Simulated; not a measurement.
Formation energy of RaS (PtS-type structure)

Level of theory: DFT, PBEsol, scalar-relativistic, no spin polarisation; plane waves to 600 eV with PAW datasets, Γ-centred 8×8×4 mesh, 0.05 eV Gaussian smearing. The datasets are the program's generated set soft_2.

This is a trial structure: the heavier alkaline earths' oxides and chalcogenides take the rock-salt structure.

Symmetry: P4_2/mmc, No. 131, tetragonal system. The conventional cell has a = 4.638 Å, b = 4.638 Å, c = 8.334 Å, α = 90.00°, β = 90.00°, γ = 90.00°. Ra (site symmetry mmm) has 4 S at 3.12 Å as nearest neighbours. S (site symmetry -4m2) is surrounded by 4 Ra at 3.12 Å. (Neighbours are counted to 15 % beyond the shortest distance.)

The elements were computed in their standard states with the same datasets, cutoff and functional (metals past bismuth relaxed, though not below 94.5 % of their measured volumes, the rest of the way estimated from pressure and bulk modulus). Absolute energies hang on the potentials; compare differences alone.

Energy of the relaxed cell (4 atoms, smearing extrapolated to zero): -32146.478 eV. Elements, in eV/atom: Ra -15185.392, S -884.892.

Q: What is the formation energy?

A: [-32146.478 − (2 × -15185.392 + 2 × -884.892)] / 4 = -1.48 eV/atom, or -143 kJ per mole of atoms.

The value is for 0 K, without zero-point energy. Uncorrected semilocal values for oxides, chalcogenides and halides often miss by tenths of an eV an atom. A negative value shows stability against the elements alone, not against other compounds or structures.

Formal charges Ra²⁺, S²⁻ balance and leave closed shells on every ion, so a band insulator is expected, and the gap is 0.66 eV.

Kohn–Sham gaps of semilocal functionals lie under measured ones, often by a third or more. These numbers lack spin–orbit coupling.

Wall time of the runs with 4 atoms in the input, where recorded: PBEsol fixed-volume relaxation (4 runs), 26 to 27 s each; PBEsol single point, 32 s. They ran on 4 threads (processor not recorded). Each time covers all that its run computed. The program was a development build.
